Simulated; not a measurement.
Values for one crystal, relaxed and computed with r²SCAN in a plane-wave PAW code; other levels are named.

```yaml
volume_per_atom: 15.29 Å³
electronic_character: metallic (no gap)
Formation energy from the elements (no fitted shifts): -0.18 eV/atom
Density of states at the Fermi level: 0.80 states/eV per atom (mean over ±0.08 eV)
```

Which of these materials gives this?
(A) Ta2Co, I4/mcm (Co on 4a, Ta on 8h)
(B) In2Ag, I4/mcm (In on 8h, Ag on 4a)
(C) TiCo, CsCl type
(D) Co3W, Cu3Au type

A, Ta2Co, I4/mcm (Co on 4a, Ta on 8h)

The workflow started from an entry of the Crystallography Open Database (COD), which files this formula under 2 space groups. Whether it is the stable phase at ambient conditions was not checked. The r²SCAN relaxation kept the symmetry of its start; whether a distortion lowers the energy is not shown. The workflow began spin-polarised and lost its moments. The references are the lowest solids computed at this level, not always the standard phases. Spin–orbit coupling is left out wherever it is not named.

Potentials: the later of the program's two PAW sets.
